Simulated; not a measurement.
Input:

Input:
```yaml
crystal:
  lattice:
    - [-1.4461203876, 1.4461203876, 1.3582583721]
    - [1.4461203876, -1.4461203876, 1.3582583721]
    - [1.4461203876, 1.4461203876, -1.3582583721]
  atoms:
    - { symbol: Cu, position: [0.0, 0.0, 0.0] }
kpoints:
  mp_grid: { grid: [20, 20, 20] }
  band_path:
    path:
      - [[0.0, 0.0, 0.0], [0.0, 0.0, 0.5], [-0.5, 0.5, 0.5], [0.0, 0.0, 0.0], [0.4705443276, 0.4705443276, -0.4705443276]]  # Γ-X-M-Γ-Z
      - [[-0.4705443276, 0.5294556724, 0.4705443276], [-0.5, 0.5, 0.5]]  # Z_0-M
      - [[0.0, 0.0, 0.5], [0.25, 0.25, 0.25], [0.0, 0.5, 0.0], [0.0, 0.0, 0.0]]  # X-P-N-Γ
    npoints: 14
basis: { xc_grid: 2 }
hamiltonian:
  xc: pbesol
  pseudopotentials: { kind: paw }
scf:
  n_extra_bands: 8
  convergence: { dr2_threshold: 0.0000000001 }
  occupations: { method: gaussian, width: 0.1 }
checkpoint: { write: metal.run }
output:
  forces: true
  stress: true
  eigenvalues: true
  cutoff_correction: 700 eV
  dos:
    e_range: [-15.0, 12.0]
    de: 0.05
    nscf_kmesh: { grid: [31, 31, 31] }
    projected: { site_lists: { cell: [Cu] } }
```

Output (shortened):

```
Pseudopotential: Cu, paw, valence charge 19
Functional definition: PBEsol
Crystal: 1 atoms, lattice volume = 11.362 Å³
Basis set: ecut = 420 eV, 225 PW (Γ), exchange–correlation on 36×36×36 points (8 copies of the dense FFT grid, shifted against one another)
Bands: 18, of which v1, the nominal top of the filled ones, is band 10 counted from 1 (9 counted from 0)
Symmetry: 16 space group operations
Space group: I4/mmm (ITA 139), of the structure as read, at distance tolerance 2.2e-5 Å
k-points: 641 of 8000
SCF iter   1: F=—  HF=-6588.740278 eV  |F-HF|=—  |Δ(HF+E_count)|=         —  Δρ=2.19e-2  dr2=2.81e-2  ethr=1.77e-3  ⟨swp⟩=5.3  Hψ=56350  notcnv=0  defer=48
preconditioner: auto → none
SCF iter   2: F=—  HF=-6588.733659 eV  |F-HF|=—  |Δ(HF+E_count)|=   6.62e-3  Δρ=8.68e-4  dr2=2.65e-5  ethr=1.48e-4  ⟨swp⟩=2.0  Hψ=20249  notcnv=0  defer=1476
SCF iter   3: F=—  HF=-6588.733667 eV  |F-HF|=—  |Δ(HF+E_count)|=   8.30e-6  Δρ=1.04e-3  dr2=4.95e-5  ethr=1.40e-7  ⟨swp⟩=2.0  Hψ=15941  notcnv=0  defer=1476
SCF iter   4: F=—  HF=-6588.733698 eV  |F-HF|=—  |Δ(HF+E_count)|=   3.11e-5  Δρ=1.08e-4  dr2=5.39e-7  ethr=1.40e-7  ⟨swp⟩=1.0  Hψ=9791  notcnv=0  defer=1476
SCF iter   5: F=—  HF=-6588.733701 eV  |F-HF|=—  |Δ(HF+E_count)|=   2.29e-6  Δρ=6.09e-6  dr2=1.79e-9  ethr=2.84e-9  ⟨swp⟩=1.2  Hψ=10844  notcnv=0  defer=1476
SCF iter   6: F=-6588.733701 eV  HF=-6588.733701 eV  |F-HF|=5.46e-12  |Δ(HF+E_count)|=   2.35e-9  Δρ=2.05e-7  dr2=1.47e-12  ethr=1.00e-12  ⟨swp⟩=8.7  Hψ=48655  notcnv=0
SCF 1 converged in 6 iterations: F = -6588.733701 eV  dr2 = 1.47e-12
NSCF: frozen V_eff on 115 k-points
NSCF: frozen V_eff on 2176 k-points
SCF converged after 6 iterations
Free energy (F): -6588.733701 eV
Harris-Foulkes:  -6588.733701 eV  (|F-HF|=5.46e-12)
Internal energy: -6588.731566 eV  (E = F + TS)
E sigma→0 (E₀):  -6588.732634 eV
Entropy (-TS):   -0.002134 eV (-2.134 meV/atom)
Estimated correction to a cutoff of 700 eV: -0.003214 eV
Fermi energy:    17.440044 eV
--- Per-component energies (eV) ---
  E_band       = -347.211718
  E_kinetic    = 300.592241
  E_local      = -3978.102305  (includes V_loc(G=0)·N_el)
  E_nonlocal   = 391.226633
  E_hartree    = 1751.781862
  E_xc         = -89.350434
  E_vxc        = -115.821617  (∫ρ·V_xc dr)
  E_paw        = -1625.932747  (= ΣΔE_a)
  E_vpaw       = -448.670704  (= ΣTr[D̂ρ^β])
  E_aug_tail   = 0.000235  (compensation charges beyond the density's cutoff)
  E_ewald      = -3339.153254
  E_core_change = 0.206202  (= ΣΔE_core)
  E_smearing   = -0.002134  (= −TS)
  E_closure    =  0.000000  (closes the sum)
  Σ components = -6588.733701   (vs F -6588.733701, Δ=0.00e0)
  [band-id]    e_kinetic+e_local+e_nonlocal+2·e_hartree+e_vxc+e_vpaw+e_augmentation_tail = -347.211793   (vs E_band -347.211718, Δ=-7.55e-5)
--- Forces (eV/Å), atoms counted from 1 ---
  atom   1  Cu     0.00000000     0.00000000     0.00000000
  max |Σ_I F_I| component: 0.0 eV/Å
--- Stress (GPa, compression-positive) ---
       -0.013658       0.000000       0.000000
        0.000000      -0.013658       0.000000
        0.000000       0.000000       0.008349
  P = ⅓ Tr σ = -0.0063 GPa (-0.063 kbar)
--- Band table (eV; the first three rows and the last of 641) ---
  k-point 0: bands = ["-94.9239", "-52.3775", "-52.3718", "-52.3718", "7.6900", "14.0540", "14.3242", "14.3242", "15.1543", "15.4426", "42.1507", "42.1507", "43.8977", "46.1771", "46.2264", "46.2264", "46.3602", "47.5341"]
  k-point 1: bands = ["-94.9235", "-52.3785", "-52.3751", "-52.3717", "7.7852", "14.0565", "14.3080", "14.3619", "15.1347", "15.4396", "40.7929", "42.1528", "43.6494", "45.1652", "45.2123", "46.1573", "46.6293", "48.3800"]
  k-point 2: bands = ["-94.9222", "-52.3845", "-52.3815", "-52.3714", "8.0683", "14.0610", "14.2611", "14.4722", "15.0835", "15.4313", "38.2949", "41.9325", "43.0895", "44.1957", "44.4537", "44.5385", "47.3659", "50.0748"]
  k-point 640: bands = ["-94.8913", "-52.4753", "-52.4753", "-52.4648", "12.5443", "12.6056", "15.8967", "15.8967", "15.9640", "24.9197", "24.9197", "27.3844", "30.7046", "31.4161", "34.5083", "57.1299", "63.5913", "63.5913"]
```

Cost: very roughly 40 core-seconds on shared cores.

The workflow started from a Materials Project entry (that database holds measured and hypothetical structures alike); the Crystallography Open Database copy checked does not list it. It is not the phase usual at ambient conditions (space group No. 225). The cell was relaxed with PBEsol under the symmetry of its start. At this level the phase is mechanically unstable. No spin polarisation was allowed.

Potentials: the later of the program's two PAW sets.

The program is a plane-wave DFT code.
